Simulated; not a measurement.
According to PBE in a plane-wave PAW code, AlN in the rock salt structure (Fm-3m) relaxes to a = 4.071 Å. Al has 6 nearest neighbours from 2.04 Å (octahedral); N has 6 nearest neighbours from 2.04 Å (octahedral). Against the elements it lies at -1.19 eV/atom, with no fitted shifts.

It is gapped at this level: 4.44 eV (indirect). The valence maximum lies at Γ and the conduction minimum at X (3 equivalent valleys). The screened hybrid HSE06 puts the gap at 5.83 eV. The electron mass is 0.33, 0.33, 0.58 mₑ (principal values).

The bulk modulus is 251 GPa. The relaxed-ion elastic constants in GPa are C11 = 422, C12 = 167, C44 = 305. The elastic constants imply a Debye temperature near 1180 K. Perturbation theory gives ε∞ = 5.19. Letting the ions move raises it to ε0 = 19.8. Born charges are Al +2.99, N -2.99 e. The phonon dispersion is stable (no imaginary branch). Without the LO–TO term the highest mode at Γ lies at 440 cm⁻¹. Bader charges are Al +2.49, N -2.49 e.

This is a known high-pressure phase of the composition, computed here at zero pressure and temperature. The PBE relaxation kept the symmetry of its start. The references are the lowest solids computed at this level, not always the standard phases (solids in place of the gases).

Potentials: the later of the program's two PAW sets.
